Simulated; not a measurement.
The relaxed structure here is a generated cell of SiNi: the first start was made by placing the elements on the sites of a structure type, and the end was not matched to a known phase here, so it may be hypothetical. Known forms of SiNi include space group No. 62.

A relaxed structure of SiNi. Space group P4/nmm (No. 129). Method: PBEsol (plane waves to 420 eV, PAW, scalar-relativistic).

```cif
data_Ni2Si2
_chemical_formula_sum 'Ni2 Si2'
_space_group_name_H-M_alt 'P 1'
_space_group_IT_number 1
_cell_length_a 3.11761
_cell_length_b 3.11761
_cell_length_c 4.66648
_cell_angle_alpha 90.000
_cell_angle_beta 90.000
_cell_angle_gamma 90.000
loop_
_space_group_symop_operation_xyz
  'x, y, z'
loop_
_atom_site_label
_atom_site_type_symbol
_atom_site_fract_x
_atom_site_fract_y
_atom_site_fract_z
_atom_site_occupancy
Ni1 Ni 0.50000 0.00000 0.65641 1
Ni2 Ni 0.00000 0.50000 0.34359 1
Si1 Si 0.50000 0.00000 0.15685 1
Si2 Si 0.00000 0.50000 0.84315 1
```

For SiNi, the volume per atom is 11.34 Å³. The band gap comes out as zero (metallic) and the density of states at the Fermi level comes out as about 0.27 states/eV/atom (0.05 eV Fermi–Dirac broadening, 15×15×10 k-mesh). The shortest distances is Ni–Si 2.33 Å; Ni–Ni 2.64 Å; Si–Si 2.65 Å and the k-mesh is 15×15×10.

No spin polarisation in the result. A magnetic state may lie lower.

The run could not lose the symmetry of its start: the end is stationary, and may be a saddle point rather than a minimum.

It was reached from a disturbed copy of a Fm-3m (No. 225) cell (rock salt type), against which it lies -0.51 eV/atom.
